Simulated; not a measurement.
NbGa$_{3}$:
Space group I4/mmm (No. 139); a = 3.825 Å, b = 3.825 Å, c = 8.801 Å, α = 90.00°, β = 90.00°, γ = 90.00°

```json
[
 {"atom": "Ga", "site": "2b", "symmetry": "4/mmm", "x": "0.0000", "y": "0.0000", "z": "0.5000"},
 {"atom": "Ga", "site": "4d", "symmetry": "-4m2", "x": "0.0000", "y": "0.5000", "z": "0.2500"},
 {"atom": "Nb", "site": "2a", "symmetry": "4/mmm", "x": "0.0000", "y": "0.0000", "z": "0.0000"}
]
```
(The calculation used a cell of 4 atoms; values per cell refer to that cell.)

Relaxed at zero pressure with plane-wave PAW PBE.

**Question.** The volume is lowered by 9 % and shape and atoms relax at that volume. What pressure results, and how do the axes share the change?

**Answer.** 14.3 GPa; a -2.9 %, b -2.9 %, c -3.4 %; the energy rises by 59 meV/atom.

**Question.** Give the new structure.

**Answer.** 
Space group I4/mmm (No. 139); a = b = 3.712 Å, c = 8.502 Å, α = β = γ = 90.00°

```
atom  site  symmetry       x       y       z
----  ----  --------  ------  ------  ------
Ga      2b     4/mmm  0.0000  0.0000  0.5000
Ga      4d      -4m2  0.0000  0.5000  0.2500
Nb      2a     4/mmm  0.0000  0.0000  0.0000
```

The phase is kept; no other phase was compared at this pressure.

The workflow started from an entry of the Crystallography Open Database (COD, 293 K). Its standing as an ambient phase is unchecked. The cell was relaxed with PBE under the symmetry of its start; its stability against distortions is not shown here. No spin polarisation was allowed. Axis ratios of metals converge slowly with the k-mesh, so a and c are less sure than the volume.

Potentials: the later of the program's two PAW sets.
